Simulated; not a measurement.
MgS (rock salt, space group No. 225) at seven volumes, the unnamed program at the HSE06 level (PAW), shape and atoms relaxed at each. One row is withheld.

| V (Å³/atom) | P (GPa) | gap on the k-mesh (eV) |
|---|---|---|
| 15.941 | 9.13 | 4.03 |
| 16.466 | 5.61 | 3.96 |
| 16.992 | 2.59 | 3.89 |
| 17.517 | -0.01 | 3.81 |
| 18.043 | -2.23 | 3.74 |
| 18.568 | ? | ? |
| 19.094 | -5.80 | 3.60 |

Q: Fit the shown pressures and predict the withheld one.

A: Third-order Birch–Murnaghan: P = (3/2)B₀(x^(7/2) − x^(5/2))[1 + (3/4)(B′ − 4)(x − 1)] with x = (V₀/V)^(2/3). Least squares on the six rows gives V₀ = 17.516 Å³/atom, B₀ = 80.05 GPa, B′ = 4.05. At V = 18.568, x = 0.9619 and P = -4.15 GPa. The run itself gave -4.15 GPa.

Q: Do the same for the gap.

A: A parabola in y = ln(V/V₀) gives E_g = 3.81 + (-2.4)y + (-1)y² eV; at y = 0.0583 that is 3.67 eV. The run gave 3.67 eV.

Space group Fm-3m (rock salt). The cell was relaxed with HSE06 under the symmetry of its start.

Potentials: the later of the program's two PAW sets.
